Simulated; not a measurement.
BaTe, square layer, relaxed and computed with two functionals (plane waves, PAW).

```tsv
functional	a (Å)	thickness (Å)	gap (eV)	IP (eV)
PBE	4.915	3.59	1.79	4.32
r²SCAN+D4	___	___	___	___
```

Task: Fill in the missing entries.

Result: 
- r²SCAN+D4, a (Å): 4.906
- r²SCAN+D4, thickness (Å): 3.57
- r²SCAN+D4, gap (eV): 2.14
- r²SCAN+D4, IP (eV): 4.48

All cells were relaxed under the symmetry of their starts (and spin orders); stability against distortions was not tested throughout. Scalar-relativistic: spin–orbit coupling is off unless named, which matters more the heavier the elements. Constructed layers (a layer type filled with these elements): BaTe, square layer; BaTe, square layer.

Potentials: the later of the program's two PAW sets.

The program is a plane-wave DFT code.
